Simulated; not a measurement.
## MoAs4Ge2 as a free-standing sheet: computed properties

MoAs$_{4}$Ge$_{2}$:
```yaml
crystal:
  lattice:
    - [3.64749, 0.00000, 0.00000]
    - [-1.82375, 3.15882, 0.00000]
    - [0.00000, 0.00000, 46.00000]
  atoms:
    - { symbol: As, position: [0.33333, 0.66667, 0.39102] }
    - { symbol: Ge, position: [0.66667, 0.33333, 0.41603] }
    - { symbol: As, position: [0.66667, 0.33333, 0.46828] }
    - { symbol: Mo, position: [0.00000, 0.00000, 0.50000] }
    - { symbol: As, position: [0.66667, 0.33333, 0.53172] }
    - { symbol: Ge, position: [0.66667, 0.33333, 0.58397] }
    - { symbol: As, position: [0.33333, 0.66667, 0.60898] }
```
Free-standing layer in the xy plane with vacuum along z and no interaction between images.

Method: plane-wave PAW r²SCAN+D4. Lattice and atoms are relaxed at this level; other levels are named.

### Structure

```yaml
In-plane lattice: a = 3.647 Å
distance_between_the_outermost_nuclei: 10.03 Å
```

### Electronic structure

```yaml
band_gap: "0.59 eV (nearly direct: the direct gap is 0.61 eV)"
valence_band_maximum: off the standard path, at k = (-0.042, 0.010, 0.000)
conduction_band_minimum: at K
Ionisation potential (Kohn–Sham): 5.18 eV
Electron affinity (Kohn–Sham): 4.59 eV
Electron effective mass, in the valley at K: 0.47 mₑ
Electron effective mass with spin–orbit coupling, in the valley at K: 0.39 mₑ
Hole effective mass with spin–orbit coupling, in the valley at K: 0.32 mₑ
Gap with spin–orbit coupling: 0.51 eV
```

### Charges

```yaml
bader_charges: As -0.55 to -0.34, Ge +0.47, Mo +0.85 e
```

Space group P-6m2 (MA2Z4 (prismatic core, outer Z over the empty site)-type). The layer was typed in or built on a layer type; whether it exists free-standing was not checked. Symmetry was held in the r²SCAN+D4 relaxation; its stability against distortions is not shown here. The run is not spin-polarised. Spin–orbit coupling is left out wherever it is not named.

Potentials: the later of the program's two PAW sets.
